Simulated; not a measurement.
**Question.** Each is relaxed and computed with plane-wave PAW PBE. Which is the only metal?
(A) GeS, wurtzite
(B) GeS2, R-3m (Ge on 3a, S on 6c)
(C) SiGe, Pmma (Si on 2e, Si on 2f, Ge on 2e, Ge on 2f)
(D) Ge2Pd, P6/mmm (Pd on 1a, Ge on 2d)

**Answer.** D, Ge2Pd, P6/mmm (Pd on 1a, Ge on 2d). Ge2Pd: metal; GeS: gap 1.00 eV (indirect); GeS2: gap 0.67 eV (indirect); SiGe: gap 0.37 eV (indirect). Constructed cells (a structure type filled with these elements, in neither database checked): Ge2Pd, P6/mmm (Pd on 1a, Ge on 2d); GeS, wurtzite; GeS2, R-3m (Ge on 3a, S on 6c). Typed or built starts, not in the databases checked: SiGe, Pmma (Si on 2e, Si on 2f, Ge on 2e, Ge on 2f). Weakly bound layers, chains or molecules computed without a dispersion correction, so cells and soft constants are ill determined: GeS2, R-3m (Ge on 3a, S on 6c). All cells were relaxed under the symmetry of their starts (and spin orders); stability against distortions was not tested throughout. Rows with no word on spin ran without spin polarisation. Spin–orbit coupling is left out wherever it is not named.

Potentials: the later of the program's two PAW sets.
